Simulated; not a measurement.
Given:

Starting cell, TiSi2 (C54 type, space group Fddd):

```
TiSi2
1.0
    0.00000     4.09012     4.24970
    2.38007     0.00000     4.24970
    2.38007     4.09012     0.00000
Si Ti
4 2
Cartesian
  2.38007   5.42944   4.24970
  2.38007   2.75080   4.24970
  3.57010   4.79586   6.37454
  3.57010   7.47450   6.37454
  0.00000   0.00000   0.00000
  1.19003   2.04506   2.12485
```

In this cell atom 6 (Ti, nearest neighbour Si at 2.536 Å; its periodic images, 4.7 Å or more away, move with it) is moved by s along Cartesian x, unit vector (1.000, 0.000, 0.000); all other atoms and the cell stay fixed.

Level of theory: PBEsol (plane waves to 420 eV, PAW, scalar-relativistic). k mesh 10×10×10 (Γ-centred), Fermi-Dirac smearing 0.05 eV. Energies are smeared free energies. With partly filled bands, energies and forces of such displacements shift with the k mesh and the smearing. The PAW data are the program's earlier set. TiSi2 is run without spin polarisation. TiSi2 was relaxed with its symmetry unable to fall. The zero of ΔE is the undisplaced structure.

The scan covers s from -0.250 to 0.250 Å in 11 points.

**Question.** Is the energy the same for equal positive and negative displacements?

**Answer.** Even: the same for both signs. With its periodic images moving along, the atom's site symmetry in this cell is 222.

**Question.** What is the force constant k = d²E/ds² of this move at s = 0?

**Answer.** 13.4 eV/Å².

(For displaced atoms, the force is minus the slope of the energy, and its curvature is a force constant, which sets phonon frequencies.)
